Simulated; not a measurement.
Given:

PdI$_{2}$:
```
CELL_PARAMETERS angstrom
      7.78760     0.00000     0.00000
      0.00000     8.20513     0.00000
      0.00000     0.00000     3.89281
ATOMIC_POSITIONS crystal
  Pd 0.00000 0.00000 0.00000
  Pd 0.50000 0.50000 0.50000
  I  0.33552 0.34988 0.00000
  I  0.66448 0.65012 0.00000
  I  0.83552 0.15012 0.50000
  I  0.16448 0.84988 0.50000
```

This is the PBE-relaxed structure. Cartesian axes are those of the cell as given.

Question: All from PBE (plane waves, PAW), unless another level is named. Estimate the band gap.

Answer: 0.81 eV (indirect).

Question: Predict the smallest direct gap on the standard path.

Answer: 1.11 eV.

Question: Give the conduction-band minimum.

Answer: on the Γ–Z line, 47 % of the way from Γ (k = 0.000, 0.000, 0.237 in fractions of the reciprocal vectors) (2 equivalent valleys).

Space group Pnnm. The first step of the workflow began from a Materials Project structure, measured or hypothetical; the Crystallography Open Database copy checked does not list it. COD files the formula under space group No. 14. Whether it is the stable phase at ambient conditions was not checked. The cell was relaxed with PBE under the symmetry of its start; whether a distortion lowers the energy is not shown. The run is not spin-polarised. A crystal of weakly bound chains computed without a dispersion correction: the cell and the soft elastic constants depend strongly on that. Scalar-relativistic: spin–orbit coupling is off unless named, which matters more the heavier the elements.

Potentials: the later of the program's two PAW sets.
